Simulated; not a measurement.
In plane-wave PAW PBEsol, Si in the hexagonal phase (P6_3/mmc; Si on 4f) relaxes to a = 3.825 Å, c = 6.324 Å. Si has 4 nearest neighbours from 2.35 Å (tetrahedral).

It is gapped at this level: 0.30 eV (indirect). The valence maximum lies at Γ and the conduction minimum at M (3 equivalent valleys). HSE06 on the same cell gives 0.96 eV. The electron mass is 0.11, 1.1, 1.1 mₑ (principal values).

The bulk modulus is 93.7 GPa. The relaxed-ion elastic constants in GPa are C11 = 186, C12 = 54.2, C13 = 38.9, C33 = 211, C44 = 47.1. The elastic constants imply a Debye temperature near 619 K. Perturbation theory gives ε∞ = 13.0 (xx = yy), 14.1 (zz).

The first step of the workflow began from a Materials Project structure, measured or hypothetical; the Crystallography Open Database copy checked does not list it. It is not the phase usual at ambient conditions (space group No. 227). The PBEsol relaxation kept the symmetry of its start; whether a distortion lowers the energy is not shown.

Potentials: the earlier of the program's two PAW sets. The files were generated under PBE; for other functionals the program regenerates the frozen cores, and for LDA and PBEsol the local potential too.
